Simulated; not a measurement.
A plane-wave DFT run (scalar-relativistic PAW potentials unless the input names others): input and command.

```yaml
crystal:
  lattice:
    - [1.8051358182, 1.0421956506, 6.7840009542]
    - [-1.8051358182, 1.0421956506, 6.7840009542]
    - [0.0, -2.0843913012, 6.7840009542]
  atoms:
    - { symbol: Sr, position: [0.0, 0.0, 0.0] }
    - { symbol: B, position: [0.4504575412, 0.4504575412, 0.4504575412] }
    - { symbol: B, position: [0.5495424588, 0.5495424588, 0.5495424588] }
    - { symbol: Rh, position: [0.2139289871, 0.2139289871, 0.2139289871] }
    - { symbol: Rh, position: [0.7860710129, 0.7860710129, 0.7860710129] }
basis:
  ecutwfc: 420
kpoints:
  mp_grid: { grid: [12, 12, 12] }
hamiltonian:
  xc: pbe
scf:
  occupations: { method: gaussian, width: 0.1 }
  max_iter: 75
output:
  forces: true
  eigenvalues: true
  stress: true
total_charge: -4
```

```bash
dft run input.yaml --threads 1 --pin off --max-ram 2560MiB --backend cpu --events-out ev --progress --plain --runs-dir out
```

Abridged log:
```
Basis set: ecut = 420 eV, 1469 PW (Γ), FFT grids on a1−a3, a2−a3, a3, exchange–correlation on 50×50×96 points (8 copies of the dense FFT grid, shifted against one another)
Bands: 33, of which v1, the nominal top of the filled ones, is band 27 counted from 1 (26 counted from 0)
Symmetry: 12 space group operations
k-points: 189 of 1728
SCF iter   1: F=—  HF=-16694.799346 eV  |F-HF|=—  |Δ(HF+E_count)|=         —  Δρ=6.12e-1  dr2=8.92e2  ethr=1.77e-3  ⟨swp⟩=11.1  Hψ=40519  notcnv=0
SCF iter   2: F=—  HF=-16613.001086 eV  |F-HF|=—  |Δ(HF+E_count)|=    8.18e1  Δρ=1.50e-1  dr2=6.50e1  ethr=1.77e-3  ⟨swp⟩=6.9  Hψ=21426  notcnv=0  defer=152
SCF iter   3: F=—  HF=-16607.013405 eV  |F-HF|=—  |Δ(HF+E_count)|=    5.99e0  Δρ=5.07e-2  dr2=8.27e0  ethr=1.77e-3  ⟨swp⟩=5.4  Hψ=18115  notcnv=0  defer=234
SCF iter   4: F=—  HF=-16606.101434 eV  |F-HF|=—  |Δ(HF+E_count)|=   9.12e-1  Δρ=1.48e-2  dr2=3.60e-1  ethr=1.77e-3  ⟨swp⟩=4.5  Hψ=15336  notcnv=0  defer=250
SCF iter   5: F=—  HF=-16606.027709 eV  |F-HF|=—  |Δ(HF+E_count)|=   7.37e-2  Δρ=6.16e-3  dr2=3.63e-2  ethr=6.67e-4  ⟨swp⟩=2.7  Hψ=9632  notcnv=0  defer=243
SCF iter   6: F=—  HF=-16606.024282 eV  |F-HF|=—  |Δ(HF+E_count)|=   3.43e-3  Δρ=1.26e-3  dr2=1.67e-3  ethr=6.73e-5  ⟨swp⟩=2.1  Hψ=9439  notcnv=0  defer=243
SCF iter   7: F=—  HF=-16606.024157 eV  |F-HF|=—  |Δ(HF+E_count)|=   1.25e-4  Δρ=3.82e-4  dr2=1.09e-4  ethr=3.09e-6  ⟨swp⟩=2.8  Hψ=10880  notcnv=0  defer=242
SCF iter   8: F=—  HF=-16606.024147 eV  |F-HF|=—  |Δ(HF+E_count)|=   9.53e-6  Δρ=7.12e-5  dr2=4.70e-6  ethr=2.02e-7  ⟨swp⟩=2.1  Hψ=8377  notcnv=0  defer=242
SCF iter   9: F=—  HF=-16606.024137 eV  |F-HF|=—  |Δ(HF+E_count)|=   1.02e-5  Δρ=3.64e-5  dr2=6.41e-7  ethr=8.71e-9  ⟨swp⟩=2.3  Hψ=9120  notcnv=0  defer=241
SCF iter  10: F=-16606.024137 eV  HF=-16606.024137 eV  |F-HF|=1.79e-8  |Δ(HF+E_count)|=   6.18e-8  Δρ=1.45e-5  dr2=6.07e-8  ethr=1.85e-10  ⟨swp⟩=13.4  Hψ=38596  notcnv=0
SCF 1 converged in 10 iterations: F = -16606.024137 eV  dr2 = 6.07e-8
SCF converged after 10 iterations
Free energy (F): -16606.024137 eV
Harris-Foulkes:  -16606.024137 eV  (|F-HF|=1.79e-8)
Internal energy: -16606.009526 eV  (E = F + TS)
E sigma→0 (E₀):  -16606.016831 eV
Entropy (-TS):   -0.014611 eV (-2.922 meV/atom)
Fermi energy:    14.858660 eV
--- Forces (eV/Å), atoms counted from 1 ---
  atom   1  Sr     0.00000000     0.00000000     0.00000000
  atom   2  B      0.00000000     0.00000000    -0.95752291
  atom   3  B      0.00000000     0.00000000     0.95752291
  atom   4  Rh     0.00000000     0.00000000    -1.14238299
  atom   5  Rh     0.00000000     0.00000000     1.14238299
--- Stress (GPa, compression-positive) ---
      -23.106197       0.000000       0.000000
        0.000000     -23.106197       0.000000
        0.000000       0.000000     -43.310583
  P = ⅓ Tr σ = -29.8410 GPa (-298.410 kbar)
```

Problem. Find the fault.

Solution. The fault is a net charge on a solid that should be neutral, 4 electrons a cell too many, offset by a uniform background, so that energy and pressure hang on that convention (total_charge: not typed → -4, the first being the value of the sound run). Setting it back cures it. The run converged all the same, with a total energy on another zero, pressure -29.84 GPa (with the neutralising background of the charged cell), largest force 1.142 eV/Å, no gap on the mesh, so convergence alone doesn't show that an input is right. A reference run on usual settings, whose relaxation ended at this geometry, converged, and the end of its own relaxation has pressure 0.00 GPa, largest force 0.001 eV/Å, no gap on the mesh.

It took 38 s on 1 thread of Arm Neoverse V1, with other jobs on the host, peak memory 0.57 GiB.